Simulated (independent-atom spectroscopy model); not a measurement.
Simulated survey. Each area is atoms × Dirac-Hartree-Slater cross section × dipole angular factor (unpolarised light) × TPP-2M mean free path, with flat transmission and tabulated elemental binding energies, so there are no chemical shifts. The TPP-2M gap parameter is set to 0, which shortens the paths if the solid is an insulator. Listed are full shells bound by more than 14 eV, with kinetic energy above 150 eV and area above 1 % of the strongest (a doublet is listed only if both partners pass the cuts on binding and kinetic energy, and then whole if its stronger partner passes 1 %); Auger lines and the 2s levels of N, O and F are left out, and shallow levels are bands in real solids. Conditions: photon energy 1486.7 eV, 54.7° between source and analyser; density 8.593 g/cm³.

**Question.** Every element of the compound shows at least one peak. Which elements are present, and in what ratio?

| binding energy (eV) | relative intensity |
| --- | --- |
| 32.1 | 12.0 |
| 33.3 | 8.4 |
| 40.4 | 13.8 |
| 41.9 | 9.6 |
| 66.2 | 18.5 |
| 68.0 | 9.6 |
| 95.6 | 18.1 |
| 103.3 | 19.4 |
| 110.8 | 11.1 |
| 153.2 | 5.2 |
| 169.4 | 5.5 |
| 528.2 | 76.6 |
| 537.5 | 52.6 |
| 573.0 | 81.5 |
| 583.4 | 55.9 |
| 766.4 | 38.3 |
| 812.7 | 17.7 |
| 820.8 | 37.9 |
| 852.7 | 100.0 |
| 870.0 | 50.7 |
| 870.8 | 17.2 |
| 940.0 | 11.0 |
| 1006.0 | 10.4 |
| 1008.6 | 30.4 |

In this model the signal per atom, relative to the largest, is 0.939 for the peak at 528.2, 1.00 for the peak at 573.0, 0.614 for the peak at 852.7.

**Answer.** Ni₂SbTe. Assignments: 32.1 Sb 4d5/2, 33.3 Sb 4d3/2, 40.4 Te 4d5/2, 41.9 Te 4d3/2, 66.2 Ni 3p3/2, 68.0 Ni 3p1/2, 95.6 Sb 4p, 103.3 Te 4p, 110.8 Ni 3s, 153.2 Sb 4s, 169.4 Te 4s, 528.2 Sb 3d5/2, 537.5 Sb 3d3/2, 573.0 Te 3d5/2, 583.4 Te 3d3/2, 766.4 Sb 3p3/2, 812.7 Sb 3p1/2, 820.8 Te 3p3/2, 852.7 Ni 2p3/2, 870.0 Ni 2p1/2, 870.8 Te 3p1/2, 940.0 Sb 3s, 1006.0 Te 3s, 1008.6 Ni 2s. Intensity over signal per atom gives Sb 76.6/0.939 ≈ 81, Te 81.5/1.00 ≈ 81, Ni 100.0/0.614 ≈ 160, in the ratio 1 : 1 : 2.
